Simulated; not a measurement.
KNaICl (P4/mmm), random displacements

The calculation used DFT PBEsol, scalar-relativistic, plane waves, PAW. Settings: plane waves to 420 eV, k-mesh 6×6×4 (Γ-centred), Gaussian smearing 0.05 eV. Spin–orbit coupling is left out, which matters for the heavy elements here. No spin polarisation. Energies are free energies at this smearing, counted from the undisturbed cell; pressure is positive in compression.

Reference structure (relaxed at this level; it needn't be the usual structure):

```xyz
4
Lattice="4.4260 0.0000 0.0000 0.0000 4.4260 0.0000 0.0000 0.0000 6.6844" Properties=species:S:1:pos:R:3 pbc="T T T"
K     2.2130    2.2130    3.3422
Na    0.0000    0.0000    0.0000
I     2.2130    2.2130    0.0000
Cl    0.0000    0.0000    3.3422
```

The atoms are displaced (Å, in the unstrained cell):

```
atom ux uy uz
  K1   0.035  -0.099   0.019
 Na2  -0.183   0.339   0.107
  I3   0.130  -0.213   0.011
 Cl4   0.018  -0.028  -0.137
```

Strain (Voigt, engineering shear): (0.0327, -0.0478, 0.0076, 0.1121, -0.1230, 0.0747).

Task: What are the energy change, the stress and the forces?

Result: ΔE = 197.1 meV/atom; stress (xx, yy, zz, yz, xz, xy; compression positive) (4.65, 3.87, 0.24, -0.23, 0.57, -5.00) GPa; gap on the mesh 3.69 eV.
| atom | Fx (eV/Å) | Fy | Fz |
| --- | --- | --- | --- |
| K1 | -0.06 | 0.09 | -0.10 |
| Na2 | 2.31 | -1.99 | 0.05 |
| I3 | -2.33 | 1.98 | 0.08 |
| Cl4 | 0.08 | -0.08 | -0.04 |

Cost: 1 run of about 0.52 core-minutes, on Arm Neoverse V1 (shared hosts).